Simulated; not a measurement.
Input file for the unnamed code:

Unnamed-code input:
```yaml
crystal:
  lattice:
    - [3.4585755405, 0.0, 0.0]
    - [-1.7292877703, 2.995214279, 0.0]
    - [0.0, 0.0, 7.4816608413]
  atoms:
    - { symbol: B, position: [0.0, 0.5, 0.3333333333] }
    - { symbol: B, position: [0.5, 0.5, 0.6666666667] }
    - { symbol: B, position: [0.5, 0.0, 0.0] }
    - { symbol: As, position: [0.0, 0.5, 0.8333333333] }
    - { symbol: As, position: [0.5, 0.5, 0.1666666667] }
    - { symbol: As, position: [0.5, 0.0, 0.5] }
kpoints:
  mp_grid: { grid: [9, 9, 4] }
basis: { xc_grid: 2 }
hamiltonian:
  xc: pbe
  pseudopotentials: { paw: { folder: ./paw }, kind: paw }
scf:
  occupations: { method: gaussian, width: 0.01 }
relax:
  f_tol: 0.01
  max_steps: 60
  cell: { stress_tol: 0.015 }
output: { eigenvalues: true }
```

Output (shortened):

```
Relaxation: its limit of steps is 60 (relax.max_steps)
Pseudopotentials: kind: paw
Pseudopotential: B, paw, valence charge 3
Pseudopotential: As, paw, valence charge 15
Functional definition: PBE
Crystal: 6 atoms, lattice volume = 77.504 Å³
Basis set: ecut = 420 eV, 1531 PW (Γ), exchange–correlation on 48×48×108 points (8 copies of the dense FFT grid, shifted against one another)
Bands: 33, of which v1, the nominal top of the filled ones, is band 27 counted from 1 (26 counted from 0)
Symmetry: 12 space group operations
Space group: P6422 (ITA 181), of the structure as read, at distance tolerance 4.3e-5 Å
k-points: 36 of 324 (time reversal used)
Initial density: superposition of atomic densities (chi_scale 0.1, normalization cell, long waves kept (reshape's long-wave potential 0.00 eV rms))
Initial wavefunctions: pseudopotential atomic-orbital guess
Eigensolver: davidson
Functional: x = pbe(κ = 0.804, μ = 0.2195149727645171), c = pbe(β = 0.06672455060314922)
all-band conjugate gradients solve this SCF's bands
SCF 1 converged in 8 iterations: F = -15033.655869 eV  dr2 = 2.38e-9
relax step   1: F+E_penalty+E_count = -15033.65586866 eV  Δ(F+E_penalty+E_count) = +0.000e0 eV  max|allowed force component| = 1.668e-16 eV/Å  Δτ_max = 0.0000 Å  P = +0.017 GPa  Ω = 77.504 Å³  (8 SCF iters, dr2 threshold 1.00e-7 eV, accepted)
density extrapolation: transplant  |δρ|_rms = 4.626e-2 e/Å³  SAD shift = 3.454e-4 e/Å³
Crystal: 6 atoms, lattice volume = 77.512 Å³
Initial density: handed on by an earlier stage of this run
Initial wavefunctions: those handed on with the density
SCF 2 converged in 4 iterations: F = -15033.655864 eV  dr2 = 3.13e-10
relax step   2: F+E_penalty+E_count = -15033.65586401 eV  Δ(F+E_penalty+E_count) = +4.647e-6 eV  max|allowed force component| = 3.114e-16 eV/Å  Δτ_max = 0.0000 Å  P = +0.002 GPa  Ω = 77.512 Å³  energy of the carried Pulay correction = -4.714e-6 eV  (4 SCF …
density extrapolation: transplant  |δρ|_rms = 4.625e-2 e/Å³  SAD shift = 1.729e-4 e/Å³
Crystal: 6 atoms, lattice volume = 77.512 Å³
SCF 3 converged in 3 iterations: F = -15033.655865 eV  dr2 = 1.60e-10
relax step   3: F+E_penalty+E_count = -15033.65586495 eV  Δ(F+E_penalty+E_count) = -9.363e-7 eV  max|allowed force component| = 1.152e-17 eV/Å  Δτ_max = 0.0000 Å  P = +0.003 GPa  Ω = 77.512 Å³  energy of the carried Pulay correction = -4.419e-6 eV  (3 SCF …
Crystal: 6 atoms, lattice volume = 77.512 Å³
Initial wavefunctions: pseudopotential atomic-orbital guess (no wavefunctions were taken with the density)
SCF 4 converged in 4 iterations: F = -15033.655875 eV  dr2 = 4.49e-13
relax step   4: F+E_penalty+E_count = -15033.65587459 eV  Δ(F+E_penalty+E_count) = -9.640e-6 eV  max|allowed force component| = 3.638e-18 eV/Å  Δτ_max = 0.0000 Å  P = +0.003 GPa  Ω = 77.512 Å³  stress off target by 3.82e-3 GPa  SCF on the basis re-selected at …
SCF converged after 4 iterations
Stability not checked: this state was not tested for a lower state beside it, because too few of the mixer's solves of this state at the end of the SCF gave a …
Free energy (F): -15033.655875 eV
Harris-Foulkes:  -15033.655875 eV  (|F-HF|=3.64e-12)
Internal energy: -15033.655875 eV  (E = F + TS)
E sigma→0 (E₀):  -15033.655875 eV
Fermi energy:    12.273363 eV
--- Per-component energies (eV) ---
  E_band       = -610.483267
  E_kinetic    = 433.644187
  E_local      = -5614.804576  (includes V_loc(G=0)·N_el)
  E_nonlocal   = -1151.183625
  E_hartree    = 3203.092763
  E_xc         = -308.137268
  E_vxc        = -335.543142  (∫ρ·V_xc dr)
  E_paw        = -6277.176268  (= ΣΔE_a)
  E_vpaw       = -348.781629  (= ΣTr[D̂ρ^β])
  E_aug_tail   = -0.000004  (compensation charges beyond the density's cutoff)
  E_ewald      = -5319.091084
  E_smearing   =  0.000000  (= −TS)
  E_closure    = 0.000000  (closes the sum)
  Σ components = -15033.655875   (vs F -15033.655875, Δ=0.00e0)
--- Forces (eV/Å), atoms counted from 1 ---
  atom   1  B      0.00000000     0.00000000     0.00000000
  atom   2  B      0.00000000     0.00000000     0.00000000
  atom   3  B      0.00000000     0.00000000     0.00000000
  atom   4  As     0.00000000     0.00000000     0.00000000
  atom   5  As     0.00000000     0.00000000     0.00000000
  atom   6  As     0.00000000     0.00000000     0.00000000
  max |Σ_I F_I| component: 5.93e-18 eV/Å
--- Stress (GPa, compression-positive) ---
        0.001944       0.000000       0.000000
        0.000000       0.001944       0.000000
        0.000000       0.000000       0.003815
  P = ⅓ Tr σ = 0.0026 GPa (0.026 kbar)
  The stress holds the Pulay correction. Without it, at fixed plane waves, as pw.x and ABINIT print it: P = -0.0852 GPa
  The stress includes an estimate of the error left by incomplete SCF convergence (largest component 0.0000 GPa).
--- Band table (eV; the first three rows and the last of 36) ---
  k-point 0: bands = ["-24.4329", "-24.4329", "-24.4157", "-24.4157", "-24.4151", "-24.4121", "-24.4039", "-24.4011", "-24.4009", "-24.4009", "-24.4005", "-24.3996", "-24.3996", "-24.3956", "-24.3956", "-4.1622", "-1.8053", "-1.8053", "5.5037", "5.5037", …
  k-point 1: bands = ["-24.4392", "-24.4243", "-24.4161", "-24.4153", "-24.4146", "-24.4123", "-24.4051", "-24.4028", "-24.4027", "-24.4012", "-24.3997", "-24.3995", "-24.3980", "-24.3973", "-24.3937", "-4.0116", "-2.8194", "-0.5979", "3.5935", "7.5856", …
  k-point 2: bands = ["-24.4415", "-24.4162", "-24.4162", "-24.4158", "-24.4158", "-24.4140", "-24.4053", "-24.4053", "-24.4037", "-24.4002", "-24.4002", "-24.3991", "-24.3991", "-24.3965", "-24.3930", "-3.5617", "-3.5617", "0.2365", "2.5155", "8.2873", …
  k-point 35: bands = ["-24.4321", "-24.4321", "-24.4265", "-24.4133", "-24.4117", "-24.4117", "-24.4003", "-24.3995", "-24.3995", "-24.3958", "-24.3958", "-24.3958", "-24.3941", "-24.3928", "-24.3928", "-0.6459", "0.0300", "0.0300", "2.2651", "4.2717", …
  band table: 33 of 33 bands, residual norms ≤ 1.0e-3 eV
--- Relaxed structure (3 steps of the walk, 3 accepted, 1 SCFs on fresh bases) ---
  F+E_penalty+E_count = -15033.65587459 eV   max|allowed force component| = 3.638e-18 eV/Å   (the final SCF, on the basis selected at the relaxed cell)
to start a new deck from the relaxed geometry:
  cell:  # Å, volume = 77.5119 Å³
    - [3.458793667191932, 2.8869260833654085e-11, 0.0]
    - [-1.7293968336209675, 2.995403182222517, 0.0]
    - [0.0, 0.0, 7.481495251820869]
  atoms:
    - { symbol: B, position: [-5.551115123125783e-17, 0.5000000000000001, 0.33333333333333337] }
    - { symbol: B, position: [0.5000000000000001, 0.5, 0.6666666666666667] }
    - { symbol: B, position: [0.5000000000000001, 0.0, 0.0] }
    - { symbol: As, position: [-5.551115123125783e-17, 0.5000000000000001, 0.8333333333333333] }
    - { symbol: As, position: [0.5000000000000001, 0.5, 0.16666666666666669] }
    - { symbol: As, position: [0.5000000000000001, 0.0, 0.5] }
```

Cost: about 50 core-seconds (a rough figure) on shared cores.

Space group P6_422. The start of the workflow was typed in or built on a structure type; neither database checked (COD, Materials Project) lists it. It is not the phase usual at ambient conditions (space group No. 216). The PBE relaxation kept the symmetry of its start; whether a distortion lowers the energy is not shown. Its formation energy is positive at this level, so the cell may be metastable or incomplete. Spin–orbit coupling is left out wherever it is not named.

Potentials: the earlier of the program's two PAW sets.

The unnamed code is a plane-wave DFT program.
